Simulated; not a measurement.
Clean, relaxed (101) surface of Sn, space group I4/mmm (No. 139) (top face towards +c; atoms held fixed, by place in the list: 1):

```
Sn
1.0
     3.23465    0.00000    0.00000
    -1.61733    3.00604    0.00000
     0.00000    0.00000   22.45316
Sn
3
Cartesian
  0.0000 1.7403 8.5000
  1.6173 0.6422 11.0740
  1.6173 2.5467 13.6486
```

Theory: DFT PBEsol, scalar-relativistic, plane waves, PAW. Plane waves to 420 eV, a k mesh through Γ of 10×10×1 on the computed 3-atom cell and Gaussian smearing (0.10 eV); no spin polarisation. A dipole correction removes the field between periodic images along c.

CO is adsorbed on the top face, one adsorbate per 9.7 Å², and relaxed from 3 starting sites (fractions of a and b). E_ads counts from the clean slab and the free adsorbate (spin-polarised where it has unpaired electrons); negative means bound. Heights count from the highest slab atom after relaxation. With the adsorbate the cell is lengthened along c to keep the vacuum.

```csv
start,ends at,E_ads (eV),height (Å)
"top (Sn) at (0.92, 0.85)",not bound,-0.06,2.40
"hollow (Sn-Sn-Sn) at (0.26, 0.51)",not bound,-0.07,2.30
"bridge (Sn-Sn) at (0.42, 0.85)",not bound,-0.07,2.25
```

It doesn't bind at this level of theory (ends above -0.1 eV count as unbound; no dispersion correction). Neighbouring adsorbates stand only 3.2 Å apart, and their interaction, mostly repulsion this close, counts into E_ads, so a lone one may still bind weakly.

Each end is the local minimum or symmetric point that its start leads to. The slab is only 5.5 Å thick, so the energies aren't converged with thickness.

The reference crystal is a form of Sn, which isn't its usual structure.

Wall-clock times, where recorded: PBEsol cell relaxation, 20 s; PBEsol relaxation (5 runs, 2 to 5 atoms), 42 s to 8.3 min each. They ran on one thread of various Arm Neoverse and Intel Xeon processors (where recorded). Launch command of the longest: `dft run input.yaml --threads 1 --pin off --max-ram 2560MiB --backend cpu --events-out ev --progress --plain --runs-dir out`. This isn't a like-for-like benchmark. Some hosts were shared, and the program was a development build.
